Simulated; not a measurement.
Mn:
```
Mn
1.0
    0.00000     1.71448     1.71448
    1.71448     0.00000     1.71448
    1.71448     1.71448     0.00000
Mn
1
Direct
  0.00000   0.00000   0.00000
```

Relaxed with the unnamed program at the LDA level (PAW). Indices refer to the conventional cell of Fm-3m, a = b = c = 3.4290 Å, α = β = γ = 90.00°.

Task: Simulate the powder diffraction pattern (neutron, λ = 1.5401 Å; lines above 1 %) up to 2θ = 90°.

Result: Simulated powder pattern, neutron, λ = 1.5401 Å (kinematic, ideal powder, no thermal factors, coherent scattering alone; the 30 strongest lines at most, above 1 %, up to 2θ = 90°):

```tsv
2θ (°)	d (Å)	I/Imax (%)	hkl
45.78	1.980	100	(111)
53.38	1.714	58	(200)
78.87	1.212	67	(220)
```

This is a known high-temperature phase of the composition, computed here at zero pressure and temperature. The cell was relaxed with LDA under the symmetry of its start; its stability against distortions is not shown here. The workflow began spin-polarised and lost its moments.

Potentials: the later of the program's two PAW sets.
